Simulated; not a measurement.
TiSi$_{2}$ (C54 type, space group Fddd)

```
TiSi2
1.0
    0.00000     4.13234     4.28268
    2.40310     0.00000     4.28268
    2.40310     4.13234     0.00000
Si Ti
4 2
Direct
  0.66302   0.33698   0.66302
  0.33698   0.66302   0.33698
  0.58698   0.91302   0.58698
  0.91302   0.58698   0.91302
  0.00000   0.00000   0.00000
  0.25000   0.25000   0.25000
```

In each cell atom 6 (Ti, nearest neighbour Si at 2.558 Å; its periodic images, 4.8 Å or more away, move with it) moves by s·(0.707, 0.707, 0.000) (along Cartesian [110]), the rest being held.

Level of theory: PBE (plane waves to 420 eV, PAW, scalar-relativistic). k mesh 10×10×10 (Γ-centred), Fermi-Dirac smearing 0.05 eV. The energy includes the smearing's −TS. Stress and pressure are positive under compression. Left out: 2 of 11 points, with atoms too close for the PAW data. With partly filled bands, energies and forces of such displacements shift with the k mesh and the smearing. F∥ is the force on the atom along that direction. TiSi2 is run without spin polarisation. TiSi2 was relaxed with its symmetry unable to fall. The zero of ΔE is the undisplaced structure.

| s (Å) | F∥ (eV/Å) | ΔE (eV/cell) | P (GPa) |
|---|---|---|---|
| -0.616 | 8.623 | 2.344 | 11.0 |
| -0.462 | [?] | [?] | [?] |
| -0.308 | 3.568 | 0.531 | 2.7 |
| -0.154 | 1.694 | [?] | 0.7 |
| 0.000 | 0.000 | 0.000 | 0.0 |
| 0.154 | -1.694 | [?] | 0.7 |
| 0.308 | -3.568 | 0.531 | 2.7 |
| 0.462 | [?] | [?] | [?] |
| 0.616 | -8.623 | 2.344 | 11.0 |

Problem. Fill in the missing entries.

Solution. 
- -0.462, F∥ (eV/Å): 5.776
- -0.462, ΔE (eV/cell): 1.245
- -0.462, P (GPa): 6.1
- -0.154, ΔE (eV/cell): 0.129
- 0.154, ΔE (eV/cell): 0.129
- 0.462, F∥ (eV/Å): -5.776
- 0.462, ΔE (eV/cell): 1.245
- 0.462, P (GPa): 6.1

(For displaced atoms, the force is minus the slope of the energy, and its curvature is a force constant, which sets phonon frequencies.)
